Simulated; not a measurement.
Li2S (anti-fluorite), relaxed and computed with several functionals (plane waves, PAW).

| functional | a (Å) | gap (eV) | ΔH_f (eV/atom) |
|---|---|---|---|
| LDA | 5.567 | 3.12 | -1.43 |
| r²SCAN | 5.691 | 3.87 | -1.51 |
| PBE | 5.705 | 3.39 | -1.36 |

All cells were relaxed under the symmetry of their starts (and spin orders); stability against distortions was not tested throughout.

Potentials: the later of the program's two PAW sets.

The program is a plane-wave DFT code.

Formation energies count from the lowest solids of the elements computed at the same level, not from gases.
